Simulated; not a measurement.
Al3GaN4:
```cif
data_Al3GaN4
_chemical_formula_sum 'Ga1 N4 Al3'
_space_group_name_H-M_alt 'P3m1'
_space_group_IT_number 156
_space_group_name_Hall 'P 3 -2"'
_cell_length_a 3.15081
_cell_length_b 3.15081
_cell_length_c 10.16240
_cell_angle_alpha 90.000
_cell_angle_beta 90.000
_cell_angle_gamma 120.000
loop_
_atom_site_label
_atom_site_type_symbol
_atom_site_symmetry_multiplicity
_atom_site_Wyckoff_symbol
_atom_site_fract_x
_atom_site_fract_y
_atom_site_fract_z
_atom_site_occupancy
Ga1 Ga 1 b 0.33333 0.66667 0.00563 1
N1 N 1 b 0.33333 0.66667 0.20119 1
Al1 Al 1 c 0.66667 0.33333 0.25844 1
N2 N 1 c 0.66667 0.33333 0.44658 1
Al2 Al 1 b 0.33333 0.66667 0.50488 1
N3 N 1 b 0.33333 0.66667 0.69290 1
Al3 Al 1 c 0.66667 0.33333 0.75093 1
N4 N 1 c 0.66667 0.33333 0.93900 1
```

Relaxed at zero pressure with DFT-PBE with PAW potentials.

Task: The volume is lowered by 3 % and shape and atoms relax at that volume. What pressure results, and how do the axes share the change?

Result: 6.1 GPa; a -1.0 %, b -1.0 %, c -1.1 %; the energy rises by 6 meV/atom.

Task: The gap sampled on the k-mesh is 3.17 eV before. And after?

Result: 3.39 eV.

Task: Give the new structure.

Result: 
Space group P3m1 (No. 156); a = b = 3.1203 Å, c = 10.0512 Å, α = β = 90.00°, γ = 120.00°

```
atom  site  symmetry       x       y       z
----  ----  --------  ------  ------  ------
Ga      1b       3m.  0.3333  0.6667  0.0057
N       1b       3m.  0.3333  0.6667  0.2013
Al      1c       3m.  0.6667  0.3333  0.2584
N       1c       3m.  0.6667  0.3333  0.4467
Al      1b       3m.  0.3333  0.6667  0.5048
N       1b       3m.  0.3333  0.6667  0.6930
Al      1c       3m.  0.6667  0.3333  0.7508
N       1c       3m.  0.6667  0.3333  0.9390
```

The phase is kept; no other phase was compared at this pressure.

The start of the workflow was typed in or built on a structure type; neither database checked (COD, Materials Project) lists it. Its standing as an ambient phase is unchecked. The PBE relaxation kept the symmetry of its start; its stability against distortions is not shown here. Scalar-relativistic: spin–orbit coupling is off unless named, which matters more the heavier the elements.

Potentials: the earlier of the program's two PAW sets.
